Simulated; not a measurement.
GdAg:
```xyz
4
Lattice="3.6095 0.0000 0.0000 0.0000 3.6095 0.0000 0.0000 0.0000 7.4903" Properties=species:S:1:pos:R:3 pbc="T T T"
Ag     0.0000     0.0000     5.6177
Gd     1.8048     1.8048     0.0000
Ag     0.0000     0.0000     1.8726
Gd     1.8048     1.8048     3.7452
```
The run is spin-polarised; directions of the spins, atom by atom: 0 ↑ 0 ↓.

Relaxed with r²SCAN.

**Question.** Give the Bader charges and basin volumes of the independent atoms, r²SCAN in a plane-wave PAW code.

**Answer.** 

```csv
atom,Bader charge (e),Bader volume (Å³)
Ag1,-1.36,28.8
Gd2,+1.36,20.0
```

Space group P4/mmm (nearly CsCl type). The workflow started from an entry of the Crystallography Open Database (COD). Whether it is the stable phase at ambient conditions was not checked. The cell lies within 0.15 Å of space group Pm-3m (CsCl type), so the lower symmetry may be a remainder of the relaxation or due to the spin order. The cell was relaxed with r²SCAN under the symmetry of its start, as lowered by the spin order; whether a distortion lowers the energy is not shown. Magnetic state: antiferromagnetic, chosen from 3 collinear starts compared on coarse meshes (ties went to the first, and starts can fall back to one state), not a proven ground state. Caveat: open 4f shells can settle in a state that is not the lowest. Other orbital occupations within this spin state were not tried. No Hubbard U is applied. Scalar-relativistic: spin–orbit coupling is off unless named, which matters more the heavier the elements.

Potentials: the later of the program's two PAW sets.
